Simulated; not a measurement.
**Question.** Each is relaxed and computed with DFT-r²SCAN with PAW potentials. Which is the only metal?
(A) SrSi2Pd2, I4/mmm (Sr on 2a, Si on 4e, Pd on 4d)
(B) SiO2, P3_121 (Si on 3b, O on 6c)
(C) Si3N4, P6_3/m (Si on 6h, N on 6h, N on 2c)
(D) SrO, rock salt

**Answer.** A, SrSi2Pd2, I4/mmm (Sr on 2a, Si on 4e, Pd on 4d). SrSi2Pd2: metal; SiO2: gap 6.60 eV (indirect); Si3N4: gap 4.99 eV (indirect); SrO: gap 3.80 eV (indirect). Standing as an ambient phase not checked: SrSi2Pd2, I4/mmm (Sr on 2a, Si on 4e, Pd on 4d). All cells were relaxed under the symmetry of their starts (and spin orders); stability against distortions was not tested throughout. Rows with no word on spin ran without spin polarisation. Scalar-relativistic: spin–orbit coupling is off unless named, which matters more the heavier the elements.

Potentials: the later of the program's two PAW sets.
